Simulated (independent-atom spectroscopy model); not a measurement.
Model calculation of the specular X-ray reflectivity by Parratt recursion with Névot-Croce roughness and Henke factors; no beam divergence or background; θ is the grazing angle of incidence, not 2θ. Photon energy 6930.3 eV (λ = 1.7890 Å).

Problem. A film of Bi₂Se₃ lies on SiC (density 3.21 g/cm³, roughness 0.76 nm). What thickness, density and surface roughness give this curve?

(θ (°), log₁₀ R): (0.090, -0.02), (0.130, -0.03), (0.170, -0.05), (0.210, -0.06), (0.250, -0.08), (0.290, -0.11), (0.330, -0.15), (0.370, -0.27), (0.410, -0.70), (0.450, -0.91), (0.490, -1.38), (0.530, -1.46), (0.570, -1.54), (0.610, -2.04), (0.650, -1.95), (0.690, -1.96), (0.730, -2.39), (0.770, -2.47), (0.810, -2.30), (0.850, -2.55), (0.890, -2.94), (0.930, -2.72), (0.970, -2.71), (1.010, -3.08), (1.050, -3.23), (1.090, -3.01), (1.130, -3.11), (1.170, -3.51), (1.210, -3.47), (1.250, -3.31), (1.290, -3.49), (1.330, -3.84), (1.370, -3.70), (1.410, -3.61), (1.450, -3.84), (1.490, -4.12), (1.530, -3.95), (1.570, -3.91), (1.610, -4.16), (1.650, -4.37)

Solution. The curve was made with thickness 32.2 nm, density 6.64 g/cm³ and roughness 0.54 nm. In a fit the fringe spacing fixes the thickness, the fringe contrast, and the critical angle where the film's is the higher one, the density, and the decay at high angle the roughness. Three successive clear minima on this grid, from 1.17° to 1.49°, give λ/(2Δsin θ) ≈ 32 nm without a refraction correction.
